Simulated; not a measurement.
**CmTe2 in the fluorite structure**

Method: PBE+U (U_eff = 4 eV on Cm 5f) with spin–orbit coupling; two-component spinors; PAW, 420 eV, Γ-centred 8×8×8 mesh, 0.05 eV Gaussian smearing; PAW files: the program's generated set soft_2.

```
CELL_PARAMETERS angstrom
0.00000 3.75322 3.75322
3.75322 0.00000 3.75322
3.75322 3.75322 0.00000
ATOMIC_POSITIONS crystal
Cm 0.00000 0.00000 0.00000
Te 0.25000 0.25000 0.25000
Te 0.75000 0.75000 0.75000
```

The structure was built from a prototype; whether the compound forms in it isn't claimed.

Magnetic state: ferromagnetic, site spin moments Cm 5.98; Te -0.06 μB, along [001] (Cartesian), which lowers the symmetry.

Problem. Which orbitals carry the states at the Fermi level, and how many states are there?

Solution. Within 0.1 eV of it: Te 5p 79 %, Cm 6d 15 % (shares among the projected shells). The density of states at the Fermi level is about 2.6 states/eV per cell, averaged over 0.3 eV.

Density of states (tetrahedra, averaged over 0.4 eV; states/eV per cell of 3 atoms; energy in eV from the Fermi level; projections on Löwdin-orthogonalised atomic orbitals, summed over sites):

```
    E  total  Te 5p  Cm 5f j=7/2  Cm 5f j=5/2  Cm 6d  Cm 7s
-5.65    4.8    0.0          0.6          4.1    0.0    0.0
-5.25    5.2    0.0          1.7          3.5    0.0    0.0
-4.85    4.9    0.1          3.0          1.8    0.0    0.0
-4.45    2.9    0.4          2.4          0.0    0.0    0.1
-4.05    1.2    0.8          0.1          0.0    0.1    0.2
-3.65    1.3    0.9          0.0          0.0    0.1    0.2
-3.25    4.5    3.4          0.0          0.0    0.8    0.1
-2.85    3.6    2.7          0.0          0.0    0.7    0.1
-2.45    3.4    2.5          0.0          0.0    0.6    0.1
-2.05    0.9    0.7          0.0          0.0    0.1    0.0
-1.65    2.6    2.1          0.0          0.0    0.3    0.0
-1.25    2.3    1.8          0.0          0.0    0.3    0.0
-0.85    2.4    1.9          0.0          0.0    0.4    0.0
-0.45    3.1    2.3          0.0          0.0    0.6    0.0
-0.05    2.6    2.0          0.1          0.0    0.4    0.0
 0.35    1.1    0.9          0.0          0.0    0.1    0.0
 0.75    0.4    0.3          0.0          0.0    0.1    0.0
 1.15    0.3    0.1          0.0          0.0    0.1    0.0
 1.55    0.8    0.1          0.0          0.0    0.6    0.1
 1.95    3.0    0.2          0.1          0.1    2.3    0.2
 2.35    6.7    0.2          1.6          2.5    2.0    0.1
 2.75    8.1    0.2          4.1          2.0    1.5    0.1
 3.15    6.7    0.2          4.0          0.5    1.6    0.0
 3.55    4.3    0.3          1.8          0.1    1.6    0.1
 3.95    2.2    0.4          0.1          0.0    1.1    0.1
```

Formal charges Cm⁴⁺, Te²⁻ leave Cm⁴⁺ with an open 5f⁶ shell. The run still finds no gap: within 0.1 eV of the Fermi level the projected states are 79 % Te 5p, 15 % Cm 6d.

Of the 7.07 f electrons on Cm, 3.86 have j = 5/2 and 3.21 have j = 7/2, a share of 55 % in j = 5/2. Without spin–orbit coupling the share would be 6/14 = 43 %, in the jj limit 85 %, so the shell stands 28 % of the way to jj coupling; exchange, which aligns spins across both levels, holds it back.

Open d and f shells can converge to several self-consistent states; this is the one that the run reached. Site moments are of spin, integrated over Gaussian weights of 0.5 Å, which gives about a tenth less on f atoms than spheres do. Only parallel moments were tried, so the real magnetic order may be another.

On the Cm 5f shell the spin moment is 6.60 μB and the orbital moment 0.17 μB, parallel to it, 6.77 μB net (projected on atomic orbitals, along the moments' axis).

The run behind this (3 atoms in its input, 2 SCF iterations) took 2.6 min of wall time on 4 threads (processor not recorded). The program was a development build.
